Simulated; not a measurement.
The relaxed structure here is a generated cell of TaN: the first start was made by placing the elements on the sites of a structure type, and the end was not matched to a known phase here, so it may be hypothetical. Known forms of TaN include space group No. 225.

One stationary structure of TaN. Space group P4/mmm (No. 123). Level of theory: PBE (plane waves to 420 eV, PAW, scalar-relativistic).

```cif
data_NTa
_chemical_formula_sum 'Ta1 N1'
_space_group_name_H-M_alt 'P 1'
_space_group_IT_number 1
_cell_length_a 2.96110
_cell_length_b 2.96110
_cell_length_c 3.10096
_cell_angle_alpha 90.000
_cell_angle_beta 90.000
_cell_angle_gamma 90.000
loop_
_space_group_symop_operation_xyz
  'x, y, z'
loop_
_atom_site_label
_atom_site_type_symbol
_atom_site_fract_x
_atom_site_fract_y
_atom_site_fract_z
_atom_site_occupancy
Ta1 Ta 0.50000 0.50000 0.00000 1
N1 N 0.00000 0.00000 0.00000 1
```

```yaml
volume_per_atom: 13.59 Å³
band_gap: no gap (metallic)
Density of states at the Fermi level: about 0.34 states/eV/atom (0.05 eV Fermi–Dirac broadening, 16×16×15 k-mesh)
shortest_distances: N–Ta 2.09 Å; Ta–Ta 2.96 Å; N–N 2.96 Å
k-mesh: 16×16×15
```

Band energies at high-symmetry points (eV from the Fermi level; labels of this space group; no spin-orbit coupling), from −5 eV up to 3.0 eV:

```tsv
point	energies
Γ	-3.98 -3.44 -2.48 -2.48 -2.14 2.58
X	-3.63 -2.63
M	-4.10 -4.10 -1.61 -1.49 0.85 0.85
Z	-2.94 -2.26 -2.26 1.21 1.21 2.75
R	1.90 2.42
A	-3.51 -3.51 -3.47 -2.45 -2.45
```

No spin polarisation in the result.

The run could not lose the symmetry of its start, so the end can be a saddle point.
